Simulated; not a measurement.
MgSnP2 as one 4-atom ordering (P-4m2) on the zincblende lattice, relaxed with r2SCAN: 5 runs in a PAW code, each a construction of maximally localised Wannier functions. Space group P-4m2 (No. 115), tetragonal; conventional cell a = 4.085 Å, c = 5.970 Å, 24.90 Å³ an atom. Mg has 4 P at 2.52 Å; P has 2 Mg at 2.52 Å and 2 Sn at 2.53 Å; Sn has 4 P at 2.53 Å. Simulation only: spin-unpolarised, and no claim that this is the phase found in nature.

```
CELL_PARAMETERS angstrom
4.08476 0.00000 0.00000
0.00000 4.08476 0.00000
0.00000 0.00000 5.96985
ATOMIC_POSITIONS crystal
Mg 0.00000 0.00000 0.00000
P 0.00000 0.50000 0.24852
Sn 0.50000 0.50000 0.50000
P 0.50000 0.00000 0.75148
```

Windows count from the top of the filled bands; a dash means that no such window was set (without an outer window there is no disentanglement).

```
functional  SCF mesh  trial orbitals  functions   mesh  window (eV)  frozen (eV)  Ω total (Å²)  Ω invariant (Å²)  largest spread (Å²)  least projectability  interpolation miss of the model's filled bands (eV, to the nearest computed level)
       PBE     6×6×4        P s, P p          8  4×4×2            –            –         14.73             13.09                 1.91                  0.63                                                                               0.274
       PBE     6×6×4        P s, P p          8  6×6×4            –            –         16.41             14.93                 2.15                  0.63                                                                               0.098
    r2SCAN     6×6×4        P s, P p          8  4×4×4            –            –         15.06             13.55                 1.96                  0.65                                                                               0.142
     HSE06     4×4×4        P s, P p          8  4×4×4            –            –         14.76             13.33                 1.92                  0.66                                                                                   –
```

Q: Estimate from these rows what the further settings give.
```tsv
functional	SCF mesh	trial orbitals	functions	mesh	window (eV)	frozen (eV)
PBE	6×6×4	P s, P p	8	4×4×4	–	–
```

A:
```csv
functional,SCF mesh,trial orbitals,functions,mesh,window (eV),frozen (eV),Ω total (Å²),Ω invariant (Å²),largest spread (Å²),least projectability,"interpolation miss of the model's filled bands (eV, to the nearest computed level)"
PBE,6×6×4,"P s, P p",8,4×4×4,–,–,15.49,13.99,2.01,0.63,0.150
```

A dash in the last column means that the miss wasn't evaluated.

For P s, P p with PBE the spread goes 14.73 Å² (4×4×2), 15.49 Å² (4×4×4), 16.41 Å² (6×6×4): finite differences on a coarse mesh understate it.

Spin-orbit coupling is left out.

Timing: 5 timed runs behind this (inputs of 4 atoms) needed 5.4 s to 1.9 min of wall time each (median 6.4 s), on 4 threads of Arm Neoverse V1. Launch command: `dft run input.yaml --threads 4 --pin off --max-ram 3686MiB --backend cpu --events-out ev --progress --plain --runs-dir out`. The hosts were shared, so the times are rough. The program was a development build.
